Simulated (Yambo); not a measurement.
Yambo run on AlH3 (space group R-3c, No. 167). The wavefunctions are LDA (pw.x of Quantum ESPRESSO, ONCV potentials, scalar-relativistic) ones on a 4×4×4 mesh (6 occupied bands); a = 4.6597 Å, b = 4.6597 Å, c = 4.6597 Å, α = 56.45°, β = 56.45°, γ = 56.45°.

Yambo input:

```
rim_cut
gw0
dyson
el_el_corr
HF_and_locXC
ppa
em1d
RandQpts= 1000000
RandGvec= 1 Ry
FFTGvecs= 30 Ry
EXXRLvcs= 74 Ry
VXCRLvcs= 296 Ry
Chimod= "HARTREE"
% BndsRnXp
 1 | 143 |
%
NGsBlkXp= 10 Ry
% LongDrXp
 1.0 | 1.0 | 1.0 |
%
PPAPntXp= 27.2114 eV
% GbndRnge
 1 | 143 |
%
GTermKind= "BG"
DysSolver= "n"
ExtendOut
% QPkrange
 1 | 1 | 6 | 7 |
 4 | 4 | 6 | 6 |
%
```

k points by index: 1 = Γ, 4 = (0, 0.25, 0.25).

Resulting energies as the program prints them:

```
#    K-point    Band    Eo [eV]    E [eV]    E-Eo [eV]    Vxc [eV]    Vnlxc [eV]    Sc|Eo [eV]    Sc|E [eV]    dSc/dw|Eo [eV]    Re(Z)    Im(Z)
#
    1    6    -0.031226    -1.374049    -1.342822    -11.74899    -15.16965    1.715104    2.077842    -7.349906    0.787334    -0.001580
    1    7    2.161614    2.713583    0.551968    -9.648865    -5.553776    -3.411689    -3.543121    -6.478079    0.807710    -0.001413
    4    6    0.000000    -1.296052    -1.296052    -11.53007    -14.80557    1.632391    1.979451    -7.285975    0.788793    -0.001575
```
(The two width columns are left out.) Convergence of these settings isn't established.

Geometry of the Materials Project entry, not relaxed at this level.
